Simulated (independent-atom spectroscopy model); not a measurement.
X-ray reflectivity of CuO / CaF₂ / MoS₂ / Si

Simulated: specular X-ray reflectivity by Parratt recursion with Névot-Croce roughness and Henke factors; no beam divergence or background; θ is the grazing angle of incidence, not 2θ. Photon energy 8047.8 eV; layers from the top.

```tsv
layer	density (g/cm³)	thickness (nm)	roughness of its top (nm)
CuO	6.08	2.64	0.7
CaF₂	2.93	12.3	0.76
MoS₂	4.49	5.27	0.24
Si	2.33	substrate	0.11
```

| θ (°) | log₁₀ R |
| --- | --- |
| 0.1 | -0.01 |
| 0.15 | -0.01 |
| 0.2 | -0.03 |
| 0.25 | -0.13 |
| 0.3 | -1.07 |
| 0.35 | -1.01 |
| 0.4 | -0.92 |
| 0.45 | -1.39 |
| 0.5 | -2.45 |
| 0.55 | -1.80 |
| 0.6 | -1.66 |
| 0.65 | -1.92 |
| 0.7 | -2.49 |
| 0.75 | -2.63 |
| 0.8 | -2.48 |
| 0.85 | -2.62 |
| 0.9 | -2.94 |
| 0.95 | -2.98 |
| 1 | -2.93 |
| 1.05 | -3.17 |
| 1.1 | -3.94 |
| 1.15 | -3.93 |
| 1.2 | -3.40 |
| 1.25 | -3.39 |
| 1.3 | -3.78 |
| 1.35 | -5.03 |
| 1.4 | -4.40 |
| 1.45 | -4.04 |
| 1.5 | -4.20 |
| 1.55 | -4.90 |
| 1.6 | -6.00 |
| 1.65 | -5.05 |
| 1.7 | -5.25 |
| 1.75 | -8.43 |
| 1.8 | -5.22 |
| 1.85 | -4.88 |
| 1.9 | -5.00 |
| 1.95 | -5.30 |
| 2 | -5.06 |
| 2.05 | -4.80 |
| 2.1 | -4.80 |
| 2.15 | -5.04 |
| 2.2 | -5.32 |
| 2.25 | -5.27 |
| 2.3 | -5.20 |
| 2.35 | -5.38 |
| 2.4 | -5.86 |
| 2.45 | -6.35 |
| 2.5 | -6.13 |
| 2.55 | -6.16 |
| 2.6 | -6.37 |
| 2.65 | -6.11 |
| 2.7 | -5.80 |
| 2.75 | -5.69 |
| 2.8 | -5.69 |
| 2.85 | -5.69 |
| 2.9 | -5.66 |
| 2.95 | -5.65 |
| 3 | -5.70 |
| 3.05 | -5.80 |

The reflectivity stays below one half from 0.3° on. Away from its ends the grid shows 12 minima deeper than 0.02 in log₁₀ R, and log₁₀ R is -5.8 at 3.05°.
